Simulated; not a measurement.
SnS:
```cif
data_S4Sn4
_chemical_formula_sum 'Sn4 S4'
_space_group_name_H-M_alt 'P 1'
_space_group_IT_number 1
_cell_length_a 11.41142
_cell_length_b 3.95882
_cell_length_c 4.52686
_cell_angle_alpha 90.000
_cell_angle_beta 90.000
_cell_angle_gamma 90.000
loop_
_space_group_symop_operation_xyz
  'x, y, z'
loop_
_atom_site_label
_atom_site_type_symbol
_atom_site_fract_x
_atom_site_fract_y
_atom_site_fract_z
_atom_site_occupancy
Sn1 Sn 0.62258 0.25000 0.36112 1
Sn2 Sn 0.37742 0.75000 0.63888 1
Sn3 Sn 0.87742 0.75000 0.86112 1
Sn4 Sn 0.12258 0.25000 0.13888 1
S1 S 0.34801 0.25000 0.01784 1
S2 S 0.65199 0.75000 0.98216 1
S3 S 0.15199 0.75000 0.51784 1
S4 S 0.84801 0.25000 0.48216 1
```

Relaxed with r²SCAN+D4.

Q: Decompose the optical modes at the zone centre into irreducible representations, and say which are infrared and Raman allowed.

A: Point group mmm: Γ_opt = 4Ag + 2Au + 2B1g + 3B1u + 4B2g + B2u + 2B3g + 3B3u. Infrared: B1u, B2u, B3u. Raman: Ag, B1g, B2g, B3g.

Q: Assign frequencies (DFPT, r²SCAN+D4 in a plane-wave PAW code; without the LO–TO term).

A: Ag 38, B3g 41, B2g 45, Au 63, B1g 68, B3u 78, Ag 90, B2g 92, B1u 94, B2u 174, B3g 183, B1u 199, Ag 203, B3u 206, Au 206, B1g 214, B1u 231, Ag 231, B2g 237, B3u 238, B2g 295 cm⁻¹.

Subscripts of B labels follow the axes of the standard setting.

Space group Pnma. The r²SCAN+D4 relaxation kept the symmetry of its start; of distortions, only those at the zone centre were tested. Scalar-relativistic: spin–orbit coupling is off unless named, which matters more the heavier the elements.

Potentials: the later of the program's two PAW sets.
